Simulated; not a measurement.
Here is the system:

PbI2:
```yaml
crystal:
  lattice:
    - [4.46581, 0.00000, 0.00000]
    - [-2.23291, 3.86751, 0.00000]
    - [0.00000, 0.00000, 20.42787]
  atoms:
    - { symbol: Pb, position: [0.00000, 0.00000, 0.66666] }
    - { symbol: Pb, position: [0.33333, 0.66667, 0.33288] }
    - { symbol: Pb, position: [0.33333, 0.66667, 0.00044] }
    - { symbol: I, position: [0.66667, 0.33333, 0.42414] }
    - { symbol: I, position: [0.66667, 0.33333, 0.09179] }
    - { symbol: I, position: [0.33333, 0.66667, 0.57537] }
    - { symbol: I, position: [0.00000, 0.00000, 0.90918] }
    - { symbol: I, position: [0.00000, 0.00000, 0.24157] }
    - { symbol: I, position: [0.66667, 0.33333, 0.75796] }
```

This is the LDA-relaxed structure.

Problem. All from LDA (plane waves, PAW), unless another level is named. Give the HSE06 gap on the LDA cell.

Solution. 2.77 eV.

Problem. And the gap with spin–orbit coupling?

Solution. 1.15 eV.

Problem. What about the formation energy from the elements (no fitted shifts)?

Solution. -0.58 eV/atom.

Problem. Give the electron effective mass.

Solution. 0.21, 0.21, 0.96 mₑ (principal values).

Space group P3m1. The workflow started from a Materials Project entry (that database holds measured and hypothetical structures alike); the Crystallography Open Database files this formula in space group No. 156, but the cells were not matched. It is not the phase usual at ambient conditions (space group No. 164). Symmetry was held in the LDA relaxation; its stability against distortions is not shown here. A crystal of weakly bound layers computed without a dispersion correction: the cell and the soft elastic constants depend strongly on that. The references are the lowest solids computed at this level, not always the standard phases. Spin–orbit coupling is left out wherever it is not named.

Potentials: the later of the program's two PAW sets.
